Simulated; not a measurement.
SnO$_{2}$ (rutile, space group No. 136), PBEsol (plane waves, PAW). The conduction-band minimum lies at Γ, with 1 equivalent valley. Second derivatives d²E/dk² of the lowest band at one valley (eV·Å²), along Cartesian directions:

```json
[
 {"direction": "[100]", "d²E/dk²": "40.90"},
 {"direction": "[010]", "d²E/dk²": "40.90"},
 {"direction": "[001]", "d²E/dk²": "45.29"},
 {"direction": "[110]", "d²E/dk²": "40.90"},
 {"direction": "[101]", "d²E/dk²": "43.09"},
 {"direction": "[011]", "d²E/dk²": "43.09"}
]
```

Task: Find the principal effective masses, the density-of-states mass and the conductivity mass.

Result: Off-diagonal terms follow from H_xy = H[110] − (H_xx + H_yy)/2, and m*/mₑ = 7.620 eV·Å² over each eigenvalue: 0.17, 0.19, 0.19. One valley's DOS mass (m₁m₂m₃)^(1/3) = 0.18, conductivity mass 3/(Σ 1/mᵢ) = 0.18 mₑ.

Task: What effective density of states Nc follows at 300 K for parabolic valleys?

Result: Nc = 2.509e19 × 1 × (0.18)^(3/2) ≈ 1.9e18 cm⁻³.

Space group P4_2/mnm (rutile). Symmetry was held in the PBEsol relaxation. Scalar-relativistic: spin–orbit coupling is off unless named, which matters more the heavier the elements.

Potentials: the earlier of the program's two PAW sets. The files were generated under PBE; for other functionals the program regenerates the frozen cores, and for LDA and PBEsol the local potential too.

Edges and masses are those of Kohn–Sham bands, whose gap is no quasiparticle gap.
